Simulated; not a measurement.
Input file for the unnamed code:

Unnamed-code input:
```yaml
crystal:
  lattice:
    - [-1.6433606783, 1.6433606783, 1.6433606783]
    - [1.6433606783, -1.6433606783, 1.6433606783]
    - [1.6433606783, 1.6433606783, -1.6433606783]
  atoms:
    - { symbol: Ta, position: [0.0, 0.0, 0.0] }
kpoints:
  mp_grid: { grid: [17, 17, 17] }
basis: { xc_grid: 2 }
hamiltonian:
  xc: pbe
  dispersion: d3bj
  pseudopotentials: { paw: { folder: ./paw }, kind: paw }
scf:
  occupations: { method: gaussian, width: 0.1 }
relax:
  f_tol: 0.01
  max_steps: 60
  cell: { stress_tol: 0.015 }
output: { eigenvalues: true }
```

Output (shortened):

```
Relaxation: its limit of steps is 60 (relax.max_steps)
Pseudopotentials: kind: paw
Pseudopotential: Ta, paw, valence charge 13
Functional definition: PBE
Crystal: 1 atoms, lattice volume = 17.752 Å³
Basis set: ecut = 420 eV, 369 PW (Γ), exchange–correlation on 40×40×40 points (8 copies of the dense FFT grid, shifted against one another)
Bands: 11, of which v1, the nominal top of the filled ones, is band 7 counted from 1 (6 counted from 0)
Symmetry: 48 space group operations
Space group: Im-3m (ITA 229), of the structure as read, at distance tolerance 2.6e-5 Å
k-points: 165 of 4913
Initial density: superposition of atomic densities (chi_scale 0.1, normalization cell)
Initial wavefunctions: pseudopotential atomic-orbital guess
Eigensolver: davidson
Functional: x = pbe(κ = 0.804, μ = 0.2195149727645171), c = pbe(β = 0.06672455060314922)
SCF iter   1: F=—  HF=-9934.008353 eV  |F-HF|=—  |Δ(HF+E_count)|=         —  Δρ=4.11e-2  dr2=3.10e-1  ethr=3.10e-3  ⟨swp⟩=5.0  Hψ=9360  notcnv=0
all-band conjugate gradients solve this SCF's bands
preconditioner: auto → none
SCF iter   2: F=—  HF=-9933.900573 eV  |F-HF|=—  |Δ(HF+E_count)|=   1.08e-1  Δρ=1.54e-2  dr2=2.25e-2  ethr=2.39e-3  ⟨swp⟩=2.6  Hψ=4233  notcnv=0  defer=50
SCF iter   3: F=—  HF=-9933.899318 eV  |F-HF|=—  |Δ(HF+E_count)|=   1.25e-3  Δρ=4.66e-3  dr2=1.27e-3  ethr=1.73e-4  ⟨swp⟩=2.4  Hψ=2492  notcnv=0  defer=50
SCF iter   4: F=—  HF=-9933.899626 eV  |F-HF|=—  |Δ(HF+E_count)|=   3.07e-4  Δρ=1.69e-4  dr2=1.28e-6  ethr=9.75e-6  ⟨swp⟩=1.0  Hψ=1765  notcnv=0  defer=50
SCF iter   5: F=—  HF=-9933.899629 eV  |F-HF|=—  |Δ(HF+E_count)|=   3.12e-6  Δρ=2.61e-5  dr2=2.86e-8  ethr=7.69e-10  ⟨swp⟩=7.5  Hψ=9212  notcnv=0
SCF iter   6: F=-9933.899629 eV  HF=-9933.899629 eV  |F-HF|=2.80e-10  |Δ(HF+E_count)|=   4.76e-9  Δρ=3.31e-6  dr2=5.16e-10  ethr=2.20e-10  ⟨swp⟩=2.0  Hψ=5467  notcnv=0
SCF 1 converged in 6 iterations: F = -9933.899629 eV  dr2 = 5.16e-10
relax step   1: F+E_penalty+E_count = -9933.89962883 eV  Δ(F+E_penalty+E_count) = +0.000e0 eV  max|allowed force component| = 0.000e0 eV/Å  Δτ_max = 0.0000 Å  P = -0.191 GPa  Ω = 17.752 Å³  (6 SCF iters, dr2 threshold 1.00e-7 eV, accepted)
density extrapolation: transplant  |δρ|_rms = 3.330e-2 e/Å³  SAD shift = 3.454e-3 e/Å³
Crystal: 1 atoms, lattice volume = 17.689 Å³
Initial density: handed on by an earlier stage of this run
Initial wavefunctions: those handed on with the density
iter 1 solved again at ethr=3.00e-9 eV; its pass at ethr=3.10e-3 eV (dr2=3.90e-7 eV) is discarded
SCF iter   1: F=—  HF=-9933.899571 eV  |F-HF|=—  |Δ(HF+E_count)|=         —  Δρ=7.57e-5  dr2=4.03e-7  ethr=3.00e-9  ⟨swp⟩=3.3  Hψ=12697  notcnv=0
preconditioner: auto → none
SCF iter   2: F=-9933.899572 eV  HF=-9933.899572 eV  |F-HF|=8.55e-8  |Δ(HF+E_count)|=   7.61e-7  Δρ=3.36e-5  dr2=4.81e-8  ethr=7.04e-10  ⟨swp⟩=3.0  Hψ=6417  notcnv=0
SCF 2 converged in 2 iterations: F = -9933.899572 eV  dr2 = 4.81e-8
relax step   2: F+E_penalty+E_count = -9933.89957212 eV  Δ(F+E_penalty+E_count) = +5.672e-5 eV  max|allowed force component| = 0.000e0 eV/Å  Δτ_max = 0.0000 Å  P = +0.556 GPa  Ω = 17.689 Å³  energy of the carried Pulay correction = +1.543e-5 eV  (2 SCF iters, dr2 threshold 9.15e-8 eV, rejected (line search))
density extrapolation: transplant  |δρ|_rms = 3.329e-2 e/Å³  SAD shift = 2.570e-3 e/Å³
Crystal: 1 atoms, lattice volume = 17.736 Å³
iter 1 solved again at ethr=6.80e-10 eV; its pass at ethr=3.10e-3 eV (dr2=8.84e-8 eV) is discarded
SCF iter   1: F=—  HF=-9933.899641 eV  |F-HF|=—  |Δ(HF+E_count)|=         —  Δρ=2.72e-5  dr2=9.05e-8  ethr=6.80e-10  ⟨swp⟩=3.2  Hψ=13154  notcnv=0
preconditioner: auto → none
SCF iter   2: F=—  HF=-9933.899643 eV  |F-HF|=—  |Δ(HF+E_count)|=   1.17e-6  Δρ=1.04e-5  dr2=6.30e-9  ethr=6.80e-10  ⟨swp⟩=2.2  Hψ=2356  notcnv=0
SCF iter   3: F=—  HF=-9933.899643 eV  |F-HF|=—  |Δ(HF+E_count)|=   6.93e-9  Δρ=2.02e-6  dr2=1.57e-10  ethr=4.85e-11  ⟨swp⟩=2.0  Hψ=2192  notcnv=0
SCF iter   4: F=—  HF=-9933.899643 eV  |F-HF|=—  |Δ(HF+E_count)|=  2.53e-10  Δρ=2.24e-7  dr2=4.15e-12  ethr=1.20e-12  ⟨swp⟩=2.3  Hψ=2807  notcnv=0
SCF iter   5: F=-9933.899643 eV  HF=-9933.899643 eV  |F-HF|=0.00e0  |Δ(HF+E_count)|=  3.64e-12  Δρ=1.55e-8  dr2=2.02e-14  ethr=1.00e-12  ⟨swp⟩=4.4  Hψ=5749  notcnv=0
SCF 3 converged in 5 iterations: F = -9933.899643 eV  dr2 = 2.02e-14
relax step   3: F+E_penalty+E_count = -9933.89964253 eV  Δ(F+E_penalty+E_count) = -1.370e-5 eV  max|allowed force component| = 0.000e0 eV/Å  Δτ_max = 0.0000 Å  P =  0.000 GPa  Ω = 17.736 Å³  energy of the carried Pulay correction = +3.953e-6 eV  (5 SCF iters, accepted)
Crystal: 1 atoms, lattice volume = 17.736 Å³
Initial wavefunctions: pseudopotential atomic-orbital guess (no wavefunctions were taken with the density)
iter 1 solved again at ethr=7.90e-9 eV; its pass at ethr=3.10e-3 eV (dr2=1.03e-6 eV) is discarded
SCF iter   1: F=—  HF=-9933.899636 eV  |F-HF|=—  |Δ(HF+E_count)|=         —  Δρ=2.28e-6  dr2=1.21e-10  ethr=7.90e-9  ⟨swp⟩=3.0  Hψ=15049  notcnv=0
preconditioner: auto → none
SCF iter   2: F=—  HF=-9933.899638 eV  |F-HF|=—  |Δ(HF+E_count)|=   1.22e-6  Δρ=1.11e-6  dr2=2.77e-11  ethr=9.31e-13 (applied; sched 1.00e-12)  ⟨swp⟩=2.4  Hψ=2986  notcnv=0
SCF iter   3: F=-9933.899638 eV  HF=-9933.899638 eV  |F-HF|=7.28e-12  |Δ(HF+E_count)|=  1.64e-11  Δρ=7.42e-8  dr2=2.89e-13  ethr=1.00e-12  ⟨swp⟩=3.1  Hψ=7506  notcnv=0
SCF 4 converged in 3 iterations: F = -9933.899638 eV  dr2 = 2.89e-13
relax step   4: F+E_penalty+E_count = -9933.89963770 eV  Δ(F+E_penalty+E_count) = +4.830e-6 eV  max|allowed force component| = 0.000e0 eV/Å  Δτ_max = 0.0000 Å  P =  0.000 GPa  Ω = 17.736 Å³  stress off target by 4.35e-4 GPa  SCF on the basis re-selected at this cell (its energy is not comparable with the rows above)  (3 SCF iters)
basis re-selected at this cell: Δ(F+E_penalty+E_count) = +4.830e-6 eV, ΔP =  0.000 GPa vs the last step
SCF converged after 3 iterations
Stability not checked (too_few_readings)
Free energy (F): -9933.899638 eV
Harris-Foulkes:  -9933.899638 eV  (|F-HF|=7.28e-12)
Internal energy: -9933.893319 eV  (E = F + TS)
E sigma→0 (E₀):  -9933.896478 eV
Entropy (-TS):   -0.006319 eV (-6.319 meV/atom)
Fermi energy:    18.822680 eV
--- Per-component energies (eV) ---
  E_band       = -100.682218
  E_kinetic    = 394.264695
  E_local      = -538.369359  (includes V_loc(G=0)·N_el)
  E_nonlocal   = -10.932518
  E_hartree    = 195.755401
  E_xc         = -321.557179
  E_vxc        = -234.041196  (∫ρ·V_xc dr)
  E_paw        = -8304.696488  (= ΣΔE_a)
  E_vpaw       = -103.114732  (= ΣTr[D̂ρ^β])
  E_aug_tail   = 0.000094  (compensation charges beyond the density's cutoff)
  E_ewald      = -1347.684624
  E_disp       = -0.673342  (pairwise vdW)
  E_smearing   = -0.006319  (= −TS)
  E_closure    =  0.000000  (closes the sum)
  Σ components = -9933.899638   (vs F -9933.899638, Δ=0.00e0)
  [band-id]    e_kinetic+e_local+e_nonlocal+2·e_hartree+e_vxc+e_vpaw+e_augmentation_tail = -100.682213   (vs E_band -100.682218, Δ=4.26e-6)
--- Forces (eV/Å), atoms counted from 1 ---
  atom   1  Ta     0.00000000     0.00000000     0.00000000
  max |Σ_I F_I| component: 0.0 eV/Å
--- Stress (GPa, compression-positive) ---
       -0.000435       0.000000       0.000000
        0.000000      -0.000435       0.000000
        0.000000       0.000000      -0.000435
  P = ⅓ Tr σ = -0.0004 GPa (-0.004 kbar)
  The stress holds the Pulay correction. Without it, at fixed plane waves, as pw.x and ABINIT print it: P = -0.0395 GPa
  The stress includes an estimate of the error left by incomplete SCF convergence (largest component  0.0000 GPa; it does not cover the PAW one-centre terms).
--- Band table (eV; the first three rows and the last of 165) ---
  k-point 0: bands = ["-48.2164", "-14.1205", "-14.1205", "-14.1205", "10.8582", "19.5639", "19.5639", "19.5639", "22.8956", "22.8956", "33.4751"]
  k-point 1: bands = ["-48.2122", "-14.1662", "-14.1345", "-14.1208", "11.0159", "19.4599", "19.5340", "19.7185", "22.7226", "22.8948", "33.6197"]
  k-point 2: bands = ["-48.2003", "-14.2954", "-14.1744", "-14.1215", "11.4704", "19.1767", "19.4049", "20.1770", "22.3799", "22.9029", "33.9792"]
  k-point 164: bands = ["-48.0017", "-14.9838", "-14.9758", "-14.9758", "14.9715", "14.9918", "25.2515", "25.2515", "25.7180", "27.2935", "28.1988"]
  band table: 11 of 11 bands, residual norms ≤ 1.0e-3 eV
--- Relaxed structure (3 steps of the walk, 2 accepted, 1 SCFs on fresh bases) ---
  F+E_penalty+E_count = -9933.89963770 eV   max|allowed force component| = 0.000e0 eV/Å   (the final SCF, on the basis selected at the relaxed cell)
to start a new deck from the relaxed geometry:
  cell:  # Å, volume = 17.7362 Å³
    - [-1.6428584858651716, 1.6428584858651716, 1.6428584858651716]
    - [1.6428584858651716, -1.6428584858651716, 1.6428584858651716]
    - [1.6428584858651716, 1.6428584858651716, -1.6428584858651716]
  atoms:
    - { symbol: Ta, position: [0.0, 0.0, 0.0] }
```

Cost: roughly 8 core-seconds on shared cores.

Symmetry was held in the PBE+D3(BJ) relaxation. The run is not spin-polarised. The pairwise dispersion correction was not fitted to metals. Spin–orbit coupling is left out wherever it is not named.

Potentials: the earlier of the program's two PAW sets.

The unnamed code is a plane-wave DFT program.
